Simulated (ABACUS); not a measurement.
Input and output of a self-consistent single point for TaN (P-6m2, 4 atoms in the cell; from Materials Project mp-1459, changed as shown) (ABACUS).

Method: PBEsol, PseudoDojo 0.4 standard norm-conserving PBEsol (tails mended) pseudopotentials (plane waves; ABACUS).

The change in words: lattice scaled by 0.98. Reference geometry (P-6m2):
```
TaN
1.0
    2.92553     0.00000     0.00000
    0.00000     5.06717     0.00000
    0.00000     0.00000     2.87602
Ta N
2 2
Direct
  0.00000   0.00000   0.50000
  0.50000   0.50000   0.50000
  0.50000   0.16667   0.00000
  0.00000   0.66667   0.00000
```

Reference input (self-consistent single point, DFT, PBEsol, plane waves, PseudoDojo 0.4 standard norm-conserving PBEsol (tails mended) pseudopotentials): KPT = Gamma 12 8 12 0 0 0; basis_type = pw; dft_functional = PBESOL; ecutwfc = 84 Ry; smearing_method = fd; smearing_sigma = 0.00999582 Ry; potentials = PseudoDojo 0.4 standard norm-conserving PBEsol (tails mended); symmetry = 1; symmetry_prec = 1e-05; ks_solver = dav_subspace; scf_nmax = 100; scf_thr = 1.0e-09 Ry. This run's input differs from it in these lines:

```diff
@@ -27,5 +27,5 @@
 LATTICE_VECTORS
-   2.9255340000    0.0000000000    0.0000000000
-   0.0000000000    5.0671750000    0.0000000000
-   0.0000000000    0.0000000000    2.8760180000
+   2.8670230000    0.0000000000    0.0000000000
+   0.0000000000    4.9658310000    0.0000000000
+   0.0000000000    0.0000000000    2.8184980000
```

Log, with long lists cut:

```
 SELF-CONSISTENT
 -------------------------------------------
                                 init_chg = atomic

 PW ALGORITHM --------------- ION=   1  ELEC=   1--------------------------------

 Density error is 0.703736463516
                          Error Threshold = 0.01
 E_KohnSham     -301.6998432977      -4104.8369545552
 E_Fermi        1.6178371262         22.0118033525

 PW ALGORITHM --------------- ION=   1  ELEC=   2--------------------------------

 Density error is 1.29420589426
                          Error Threshold = 0.00195482350977
 E_KohnSham     -301.8023296566      -4106.2313530041
   [... lines left out ...]

 Density error is 1.30744305955e-09
                          Error Threshold = 1.0039362843e-10
 E_KohnSham     -302.0545045256      -4109.6623681147
 E_Fermi        1.5870941238         21.5935233457

 PW ALGORITHM --------------- ION=   1  ELEC=   8--------------------------------

 Density error is 5.8851404074e-11
                          Error Threshold = 3.63178627654e-12
 E_KohnSham     -302.0545045260      -4109.6623681208
 E_KS(sigma->0) -302.0539659389      -4109.6550402671
 E_entropy(-TS) -0.0010771743        -0.0146557075
 E_Fermi        1.5870985398         21.5935834293
 charge density convergence is achieved
 final etot is -4109.6623681 eV
 EFERMI = 21.593583429 eV

 STATE ENERGY(eV) AND OCCUPATIONS    NSPIN == 1
   [... 25 lines left out ...]

 TOTAL-FORCE (eV/Angstrom)
                       Ta1         0.0000000000        -0.0001558556         0.0000000000
                       Ta2         0.0000000000        -0.0001558556         0.0000000000
                        N1         0.0000000000         0.0001558556         0.0000000000
                        N2         0.0000000000         0.0001558556         0.0000000000

 TOTAL-STRESS (KBAR)
       225.7066273559         0.0000000000         0.0000000000
         0.0000000000       226.0112628750         0.0000000000
         0.0000000000         0.0000000000       241.3827273850
 TOTAL-PRESSURE: 231.033539 KBAR

 --------------------------------------------
 !FINAL_ETOT_IS -4109.6623681208211565 eV
 --------------------------------------------
```

The run converged in 8 iterations. Against the reference run the free energy rises by 40.0 meV/atom and the pressure goes from -1.39 to 23.10 GPa.

The structure comes from a collection of computed structures, made at another level of theory; the collection holds predicted forms beside known ones. Its lattice was then scaled. At this pressure the cell is far from its equilibrium volume at this level.

Cost on one core: roughly 2.5 core-minutes.

“Tails mended”: in these copies of the files the far tail of each local potential was reset to the Coulomb form.
